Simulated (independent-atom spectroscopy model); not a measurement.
# GdAl₉Ni₃: electron backscattering and penetration

Material: GdAl₉Ni₃, density 4.625 g/cm³ (from a DFT-relaxed cell). Monte Carlo simulation with 6000 electron tracks, free-atom Dirac elastic cross sections and the Joy-Luo stopping power; no straggling, secondaries or channelling.

Beam tilt 30° from the normal.

| beam (keV) | backscatter coefficient | mean exit energy / beam energy | depth holding 99 % of tracks (nm) | median deposition depth (nm) | radius holding 90 % of exits (nm) |
| --- | --- | --- | --- | --- | --- |
| 3 | 0.31 | 0.69 | 92 | 27 | 51 |
| 5 | 0.32 | 0.69 | 200 | 61 | 110 |
| 10 | 0.32 | 0.70 | 610 | 190 | 350 |

Run: 0.47 s of CPU time on 1 thread of Intel(R) Xeon(R) Processor @ 2.60GHz (shared host), peak memory 0.87 GiB.
